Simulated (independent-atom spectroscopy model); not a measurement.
Peak areas are calculated for a homogeneous solid (computed cross sections, dipole angular factors, TPP-2M paths, tabulated binding energies of the elements, no chemical shifts). The TPP-2M gap parameter is set to 0, which shortens the paths if the solid is an insulator. At this photon energy non-dipole terms are ignored and TPP-2M is extrapolated. Listed are full shells bound by more than 14 eV, with kinetic energy above 150 eV and area above 1 % of the strongest (a doublet is listed only if both partners pass the cuts on binding and kinetic energy, and then whole if its stronger partner passes 1 %); Auger lines and the 2s levels of N, O and F are left out, and shallow levels are bands in real solids. Conditions: photon energy 9251.7 eV, 45° between source and analyser; density 16.678 g/cm³.

Question: Every element of the compound shows at least one peak. Which elements are present, and in what ratio?

```
binding energy (eV)  relative intensity
               51.7                 4.9
               65.3                 3.2
               71.2                 1.9
               74.5                 1.6
              100.0                 1.4
              101.7                 3.1
              103.5                0.76
              159.5                 2.3
              314.6                19.8
              331.6                14.9
              519.4                28.8
              609.1                17.3
              725.4                14.5
             1116.4                 9.4
             1143.2                 5.2
             1299.0                13.9
             2122.0                81.3
             2202.0                60.5
             2645.0               100.0
             3027.0                55.9
             3296.0                39.7
```

In this model the signal per atom, relative to the largest, is 1.00 for the peak at 2645.0, 0.232 for the peak at 1299.0.

Answer: Ga₃Pt₅. Assignments: 51.7 Pt 5p3/2, 65.3 Pt 5p1/2, 71.2 Pt 4f7/2, 74.5 Pt 4f5/2, 100.0 Ga 3p3/2, 101.7 Pt 5s, 103.5 Ga 3p1/2, 159.5 Ga 3s, 314.6 Pt 4d5/2, 331.6 Pt 4d3/2, 519.4 Pt 4p3/2, 609.1 Pt 4p1/2, 725.4 Pt 4s, 1116.4 Ga 2p3/2, 1143.2 Ga 2p1/2, 1299.0 Ga 2s, 2122.0 Pt 3d5/2, 2202.0 Pt 3d3/2, 2645.0 Pt 3p3/2, 3027.0 Pt 3p1/2, 3296.0 Pt 3s. Intensity over signal per atom gives Pt 100.0/1.00 ≈ 100, Ga 13.9/0.232 ≈ 60, in the ratio 5 : 3.
